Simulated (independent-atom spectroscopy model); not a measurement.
# Mg₅Pd₂: electron backscattering and penetration

Material: Mg₅Pd₂, density 4.212 g/cm³ (from a DFT-relaxed cell). Monte Carlo simulation with 6000 electron tracks, free-atom Dirac elastic cross sections and the Joy-Luo stopping power; no straggling, secondaries or channelling.

Input settings:

```yaml
task: "sem"
elements: ["Mg", "Pd"]
counts: [5, 2]
density: 4.212   # g/cm^3
beam_energy: [10, 20, 50]   # keV
tilt: 30   # deg
```

Beam tilt 30° from the normal.

| beam (keV) | backscatter coefficient | mean exit energy / beam energy | depth holding 99 % of tracks (nm) | median deposition depth (nm) | radius holding 90 % of exits (nm) |
| --- | --- | --- | --- | --- | --- |
| 10 | 0.35 | 0.72 | 690 | 200 | 390 |
| 20 | 0.36 | 0.71 | 2100 | 630 | 1200 |
| 50 | 0.36 | 0.71 | 9800 | 2900 | 5800 |

Run: 2.4 s of CPU time on 1 thread of Intel(R) Xeon(R) Processor @ 2.60GHz (shared host), peak memory 0.87 GiB.
